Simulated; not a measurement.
# ZnBiO: balancing the decomposition

Computed with DFT PBE, scalar-relativistic, plane waves, PAW. Settings: cutoff 420 eV, Γ-centred meshes spaced at most about 0.3 Å⁻¹, and about 0.25 Å⁻¹ or finer for metals (2π included), Gaussian smearing. No spin polarisation.

The zero of energy is the elements' standard structures at the same level (O₂ as a molecule); no fitted shifts are applied.

All energies are static (0 K, no zero-point motion). Weakly bound directions are ill-defined at this level, which has no dispersion term (ZnBiO P6_3/mmc). Spin–orbit coupling, which can matter for Bi, is left out.

A trial structure of ZnBiO (reached from: LaPbAu type (P6_3/mmc); relaxed: space group P6_3/mmc (No. 194), a = 3.290 Å, c = 15.602 Å) has a formation energy of -0.623 eV/atom. At its composition the lowest mixture among the elements and 11 reference phases computed alike (others may be missing) consists of these:

```tsv
phase	source	ΔE_f (eV/atom)
Bi (solid)	element	-0.002
ZnO (P6_3mc)	COD	-1.424
```

The lowest database cell of Bi (-0.002) lies slightly below the reference, hence the non-zero entry.

Q: Write the balanced decomposition and find its energy per atom, per formula unit and per mole of formula units.

A: Balancing Zn, Bi and O gives ZnBiO → Bi + ZnO. The left side holds 3 atoms, and the products take 1/3 (Bi) and 2/3 (ZnO) of them. The mixture therefore lies at 1/3 × (-0.002) + 2/3 × (-1.424) = -0.950 eV/atom. The reaction energy is -0.950 − (-0.623) = -0.327 eV/atom. Times 3 atoms that is -0.981 eV per ZnBiO, and times 96.485 it is -95 kJ per mole of ZnBiO. Decomposition is downhill, so the trial structure is unstable against this mixture.
